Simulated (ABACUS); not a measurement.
Consider a self-consistent single point of NaCl (C2/m, 2 atoms in the cell; from Materials Project mp-22862, changed as shown).

```yaml
crystal:
  lattice:
    - [0.00000, 2.82257, 2.82257]
    - [2.79462, 0.00000, 2.79462]
    - [2.79462, 2.79462, 0.00000]
  atoms:
    - { symbol: Na, position: [0.00000, 0.00000, 0.00000] }
    - { symbol: Cl, position: [0.50000, 0.50000, 0.50000] }
```

All values come from this method and carry its errors: PBE, PseudoDojo 0.5 standard norm-conserving PBE (tails mended) pseudopotentials (plane waves; ABACUS 3.10.1).

ABACUS settings:

- KPT: Gamma 10 10 10 0 0 0
- basis_type: pw
- ecutwfc: 88 Ry
- smearing_method: fd
- smearing_sigma: 0.00367493 Ry
- potentials: PseudoDojo 0.5 standard norm-conserving PBE (tails mended)
- symmetry: 1
- symmetry_prec: 1e-05
- ks_solver: dav
- scf_nmax: 100
- scf_thr: 1.0e-09 Ry
- mixing_type: pulay
- mixing_beta: 0.4

Results:

```
Item                                                     Result
------------------------------------------------  -------------
Number of valence electrons                                  16
Number of bands                                              18
Number of k-points after the program's reduction            282
Number of plane waves (most at a k-point)                  4169
Number of SCF iterations                                      9
FFT grid                                           45 × 45 × 45
Free energy E − TS                                -1693.8064 eV
Top of the valence band (on the code's own zero)        1.21 eV
Gap on the k-point mesh                                 5.15 eV
Pressure                                               1.26 GPa
```

Stress (GPa, positive for compression):
```
 1.41   0.06   0.06
 0.06   1.18  -0.13
 0.06  -0.13   1.18
```

Gaps are taken between levels on the mesh.

For comparison: a first run was changed to give this one (lattice vector a scaled by 1.01), and from it to this one the free energy goes down by 1.7 meV/atom, the pressure goes from 1.56 to 1.26 GPa and the gap on the mesh goes from 5.215 to 5.155 eV.

The structure comes from a collection of computed structures, made at another level of theory; the collection holds predicted forms beside known ones. Its lattice was then scaled.

Cost on one core: about 5 core-minutes (a rough figure).

“Tails mended”: in these copies of the files the far tail of each local potential was reset to the Coulomb form.
